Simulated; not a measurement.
Starting cell, HfSiO$_{4}$ (zircon type, space group I4_1/amd):

```yaml
crystal:
  lattice:
    - [-3.32272, 3.32272, 3.00709]
    - [3.32272, -3.32272, 3.00709]
    - [3.32272, 3.32272, -3.00709]
  atoms:
    - { symbol: O, position: [0.13473, 0.31893, 0.81580] }
    - { symbol: O, position: [0.61527, 0.93107, 0.68420] }
    - { symbol: O, position: [0.24687, 0.93107, 0.31580] }
    - { symbol: O, position: [0.50313, 0.31893, 0.18420] }
    - { symbol: O, position: [0.68107, 0.86527, 0.18420] }
    - { symbol: O, position: [0.06893, 0.75313, 0.68420] }
    - { symbol: O, position: [0.06893, 0.38473, 0.31580] }
    - { symbol: O, position: [0.68107, 0.49687, 0.81580] }
    - { symbol: Si, position: [0.50000, 0.50000, 0.00000] }
    - { symbol: Si, position: [0.25000, 0.75000, 0.50000] }
    - { symbol: Hf, position: [0.75000, 0.25000, 0.50000] }
    - { symbol: Hf, position: [0.00000, 0.00000, 0.00000] }
```

A phonon eigenvector at Γ is frozen into this cell: atom i moves by Q times the vector below, so Q is the largest atomic displacement, in Å. The cell is held.

```
atom       x       y       z
----  ------  ------  ------
O1     0.000  -0.670  -0.409
O2     0.000  -0.670  -0.409
O3     0.000   0.670  -0.409
O4     0.000   0.670  -0.409
O5    -0.670   0.000  -0.409
O6     0.670   0.000  -0.409
O7    -0.670   0.000  -0.409
O8     0.670   0.000  -0.409
Si9    0.000   0.000   1.000
Si10   0.000   0.000   1.000
Hf11   0.000   0.000  -0.011
Hf12   0.000   0.000  -0.011
```

These are PBE (plane waves to 420 eV, PAW, scalar-relativistic) values and carry that method's errors. k mesh 6×6×6 (Γ-centred), Fermi-Dirac smearing 0.05 eV. The energy includes the smearing's −TS. HfSiO4 is run without spin polarisation. HfSiO4 was relaxed with its symmetry unable to fall. Relaxed HfSiO4 has the space group of a phase filed in the COD or a table of measured cells, and wasn't matched to it further. Spin-orbit coupling is left out, though Hf is heavy. ΔE is measured from the undisplaced structure.

```tsv
Q (Å)	ΔE (meV/cell)
-0.100	2317
-0.067	1003
-0.033	247
0.000	0
0.033	247
0.067	1003
0.100	2317
```

Q: Which DFPT wavenumber at Γ belongs to this mode?
A. 943 cm⁻¹
B. 145 cm⁻¹
C. 522 cm⁻¹
D. 323 cm⁻¹

A: A, 943 cm⁻¹. The curvature of the scan gives 943 cm⁻¹

(A displaced cell: forces are minus the slopes of the energy, force constants its curvatures, and phonons follow from these.)
